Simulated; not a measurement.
Data:

hypothetical BeS (space group P4/nmm)

```
CELL_PARAMETERS angstrom
      3.45211     0.00000     0.00000
      0.00000     3.45211     0.00000
      0.00000     0.00000     5.62077
ATOMIC_POSITIONS crystal
  Be 0.50000 0.50000 0.50000
  Be 0.00000 0.00000 0.50000
  S  0.50000 0.00000 0.71698
  S  0.00000 0.50000 0.28302
```

Equation-of-state scan: isotropic scaling of the cell above, V₀ being its volume. The atoms relax within the cell's symmetry.

All values below come from PBEsol (plane waves to 420 eV, PAW, scalar-relativistic). k mesh 10×10×6 (Γ-centred), Fermi-Dirac smearing 0.05 eV. Energies are smeared free energies. Compression counts positive. With the shape held, the modulus is that of even scaling; a crystal free to change shape is softer. BeS was placed on the given prototype; in this space group it isn't among the measured cells at hand, so it is a hypothetical phase, unless it forms under other conditions; the measured ambient cells at hand have space group No. 216. BeS was relaxed with its symmetry unable to fall. The relaxation of BeS began in Pnma and ended in this group. ΔE is measured from the relaxed starting cell.

The scan covers V/V₀ from 0.840 to 1.160 in 11 points.

Question: What is the fitted pressure derivative B₀′?

Answer: 4.1.

Question: What bulk modulus at fixed cell shape B₀ follows from a third-order Birch-Murnaghan fit?

Answer: 33.6 GPa.

(A scan under strain: stresses follow from slopes of the energy per volume, elastic moduli from its curvatures.)
